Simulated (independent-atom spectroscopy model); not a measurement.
# EuGe₂: X-ray optical constants

Material: EuGe₂, density 6.992 g/cm³ (from a DFT-relaxed cell). With n = 1 − δ + iβ, δ and β are computed by summing Henke factors over the formula unit; they are rough near edges. The attenuation length counts photoabsorption alone, and no critical angle is given where β exceeds 0.3 δ.

```
hν (eV)          δ          β  attenuation length (μm)  critical angle (°)
  91.84  1.645e-02  2.910e-02                   0.0369                   –
    156  1.471e-02  2.138e-02                   0.0296                   –
  929.7  8.012e-04  1.812e-04                    0.586                2.29
 2293.2  2.235e-04  6.564e-05                    0.655                1.21
   4030  7.385e-05  8.951e-06                     2.74               0.696
   7100  2.203e-05  2.497e-06                     5.57               0.380
 9251.7  1.383e-05  1.392e-06                     7.66               0.301
   9360  1.352e-05  1.336e-06                     7.89               0.298
17479.3  4.072e-06  2.393e-07                     23.6               0.164
22162.9  2.533e-06  9.818e-08                     45.3               0.129
```

The total electron density is 1.80 per Å³.
